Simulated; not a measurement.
Consider the following.

CdSiN₂:
```xyz
4
Lattice="1.4470 0.8354 5.4655 -1.4470 0.8354 5.4655 0.0000 -1.6708 5.4655" Properties=species:S:1:pos:R:3 pbc="T T T"
Cd     0.0000     0.0000     0.0000
Si     0.0000     0.0000     8.1983
N      0.0000     0.0000    12.6866
N      0.0000     0.0000     3.7099
```

This is the PBEsol-relaxed structure. Cartesian axes are those of the cell as given.

Task: All from PBEsol in a plane-wave PAW code, unless another level is named. Estimate the Hill bulk and shear moduli.

Result: 218 and 92.5 GPa.

Task: And the highest zone-centre frequency (without LO–TO term)?

Result: 673 cm^-1.

Task: Next, the elastic constants (relaxed ions, GPa)?

Result: C11 = 445, C12 = 128, C13 = 100, C14 = -12.5, C33 = 417, C44 = 40.5.

Space group R-3m. The start of the workflow was typed in or built on a structure type; neither database checked (COD, Materials Project) lists it. Its standing as an ambient phase is unchecked. The PBEsol relaxation kept the symmetry of its start; of distortions, only those at the zone centre were tested.

Potentials: the earlier of the program's two PAW sets. The files were generated under PBE; for other functionals the program regenerates the frozen cores, and for LDA and PBEsol the local potential too.
